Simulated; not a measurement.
How far is this CsK from the hull?

Level of theory: DFT PBE, scalar-relativistic, plane waves, PAW. All cells share a 420 eV cutoff and Γ-centred k meshes spaced at most about 0.3 Å⁻¹ (about 0.25 or finer for metals, 2π included). No spin polarisation.

The zero of energy is the elements' standard structures at the same level; no fitted shifts are applied.

Temperature and zero-point effects are left out. The k mesh leaves some 4 meV/atom of noise in the energy of each metallic cell.

The competitors are the elements and 3 reference phases of this chemical system (from databases or known types: Cs3K, CsK2, CsK3), relaxed at the same level; other known phases may be missing.

The candidate was reached from: LiGa type (Fd-3m).

```yaml
crystal:
  lattice:
    - [0.00000, 5.69990, 5.69990]
    - [5.69990, 0.00000, 5.69990]
    - [5.69990, 5.69990, 0.00000]
  atoms:
    - { symbol: K, position: [0.00000, 0.00000, 0.00000] }
    - { symbol: K, position: [0.25000, 0.25000, 0.25000] }
    - { symbol: Cs, position: [0.50000, 0.50000, 0.50000] }
    - { symbol: Cs, position: [0.75000, 0.75000, 0.75000] }
```

Problem. Is it stable, and against what?

Solution. Not stable. Its formation energy is 0.006 eV/atom. The lowest competing mixture at this composition is this:

| phase | space group | source | share of atoms | ΔE_f (eV/atom) |
| --- | --- | --- | --- | --- |
| Cs | - | element | 0.2500 | -0.0025 |
| CsK2 | P6_3/mmc (No. 194) | COD | 0.7500 | -0.005 |

The lowest database cell of Cs (-0.0025) lies slightly below the reference, hence the non-zero entry.

The mixture lies at -0.004 eV/atom, and the candidate lies 10 meV/atom above it (11 meV/atom from unrounded values). The candidate matches no cell in the subsets of the Crystallography Open Database and the Materials Project at hand. That margin is within the range where metastable phases are often made. Checks: no imaginary mode at Γ (other wave vectors untested). It has the NaTl (B32) type.
